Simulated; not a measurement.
# CaBr: what changed settings do

The reference input for the program (plane-wave DFT with PAW):

```yaml
crystal:
  lattice:
    - [3.9170223818, 0.0, 0.0]
    - [-1.9585111909, 3.3922408898, 0.0]
    - [0.0, 0.0, 4.341034]
  atoms:
    - { symbol: Ca, position: [0.0, 0.0, 0.0] }
    - { symbol: Br, position: [0.33333333, 0.66666667, 0.5] }
basis:
  ecutwfc: 420
kpoints:
  mp_grid: { grid: [6, 6, 4] }
hamiltonian:
  xc: pbe
scf:
  occupations: { method: gaussian, width: 0.1 }
output:
  forces: true
  stress: true
  eigenvalues: true
```

Command:

```bash
dft run input.yaml --threads 1 --pin off --max-ram 1331MiB --backend cpu --events-out ev --progress --plain --runs-dir out
```

The run converges in 7 SCF iterations on 21 irreducible k-points: pressure 0.44 GPa, no gap.

These settings were drawn at random to show what each does; none of the numbers is a converged property of the crystal. Each trial's input is given as a difference from the reference's; energies are extrapolated to zero smearing where there is one, and pressure is positive in compression.

Trial 1:

```diff
 crystal:
+  symmetry: { space_group: 225 }
 kpoints:
-  mp_grid: { grid: [6, 6, 4] }
+  mp_grid: { grid: [3, 3, 2], shift: [0.7, 0.84, 0.46] }
 scf:
+  max_iter: 40
 output:
-  forces: true
+  forces: false
```

The program refuses the input:

```text
Error: YAML parse error: error: line 9 column 15: unknown field `space_group`, expected one of detect, time_reversal, analysis, tolerance, snap_tolerance, spin_inversion_symmetry
```

Next try, with these keys changed back:

```diff
 crystal:
-  symmetry: { space_group: 225 }
```

The run converges in 7 SCF iterations on 18 irreducible k-points: energy 67.4 meV per atom above the reference, pressure 1.13 GPa, no gap. It warns that the mesh lowers the symmetry.

Trial 2:

```diff
 scf:
+  mixing: { beta: 0.047 }
+  initial_density: { chi_scale: 0, normalization: atom }
+  max_iter: 30
+  convergence: { dr2_threshold: "1e-7 eV" }
```

The run converges in 7 SCF iterations on 21 irreducible k-points: the reference's energy to 0.01 meV per atom, pressure 0.44 GPa, no gap. It warns that the SCF threshold is loose for the stress.

Trial 3:

```diff
 scf:
-  occupations: { method: gaussian, width: 0.1 }
+  occupations: { method: tetrahedron }
```

The run converges in 7 SCF iterations on 21 irreducible k-points: energy 4.48 meV per atom below the reference, pressure 0.47 GPa, no gap. It warns that the printed bands weren't solved further after the SCF; that forces and stress under tetrahedra may miss the energy's slope.

Trial 4:

```diff
 scf:
-  occupations: { method: gaussian, width: 0.1 }
+  occupations: { method: fixed }
+  max_iter: 71
 output:
-  forces: true
+  forces: false
```

The program refuses the input:

```text
Error: inconsistent input (scf.occupations.method, magnetization): a σ = 0 step fill (method: fixed, or a smearing width below the step floor) cannot realise an odd electron count (17) without a locked total moment — the per-k integer fill puts the same N_el/2 bands in each spin channel …
```

Next try, with these keys changed back:

```diff
 scf:
-  occupations: { method: fixed }
+  occupations: { method: gaussian, width: 0.1 }
```

The run converges in 7 SCF iterations on 21 irreducible k-points: energy 0.01 meV per atom below the reference, pressure 0.44 GPa, no gap.

Trial 5:

```diff
 basis:
-  ecutwfc: 420
+  ecutwfc: "30 Ry"
+  ecutrho_ratio: 10
 scf:
-  occupations: { method: gaussian, width: 0.1 }
+  occupations: { method: fermi_dirac, width: "3000 K" }
```

The run converges in 7 SCF iterations on 21 irreducible k-points: energy 23.6 meV per atom below the reference (the smearing is far too wide for the extrapolation to zero width), pressure 0.40 GPa, no gap. It warns that the cutoff lies under the recommended one, 420 eV for these potentials.

Trial 6:

```diff
 kpoints:
-  mp_grid: { grid: [6, 6, 4] }
+  mp_grid: { grid: [5, 2, 3] }
```

The run converges in 6 SCF iterations on 12 irreducible k-points: energy 22.1 meV per atom above the reference, pressure -0.47 GPa, largest force 0.070 eV/Å, no gap. It warns that the mesh lowers the symmetry.

Timing: 7 of the runs behind this (PBE single point; inputs of 2 atoms) took 2 to 4.2 s of wall time each (median 3 s), on one thread (processor not recorded). The program was a development build.
